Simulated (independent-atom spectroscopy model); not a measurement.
## X-ray reflectivity of NbN / Al / ZrO₂ / SrTiO₃

Calculated: specular X-ray reflectivity by Parratt recursion with Névot-Croce roughness and Henke factors; no beam divergence or background; θ is the grazing angle of incidence, not 2θ. Photon energy 17479.3 eV; layers from the top.

```tsv
layer	density (g/cm³)	thickness (nm)	roughness of its top (nm)
NbN	7.46	38.3	0.54
Al	2.51	5.73	0.95
ZrO₂	5.61	4.84	0.53
SrTiO₃	5.12	substrate	0.22
```

```csv
θ (°),log₁₀ R
0.06,0.00
0.07,-0.01
0.08,-0.01
0.09,-0.01
0.1,-0.01
0.11,-0.01
0.12,-0.01
0.13,-0.01
0.14,-0.02
0.15,-0.02
0.16,-0.04
0.17,-0.11
0.18,-0.75
0.19,-0.48
0.2,-2.88
0.21,-0.78
0.22,-0.94
0.23,-2.82
0.24,-1.34
0.25,-1.20
0.26,-1.73
0.27,-2.65
0.28,-1.71
0.29,-1.68
0.3,-2.13
0.31,-2.66
0.32,-2.24
0.33,-2.15
0.34,-2.33
0.35,-2.57
0.36,-2.66
0.37,-2.66
0.38,-2.62
0.39,-2.59
0.4,-2.71
0.41,-3.03
0.42,-3.13
0.43,-2.82
0.44,-2.73
0.45,-2.95
```

The reflectivity stays below one half from 0.18° on. Away from its ends the grid shows 7 minima deeper than 0.02 in log₁₀ R, and log₁₀ R is -2.9 at 0.45°.
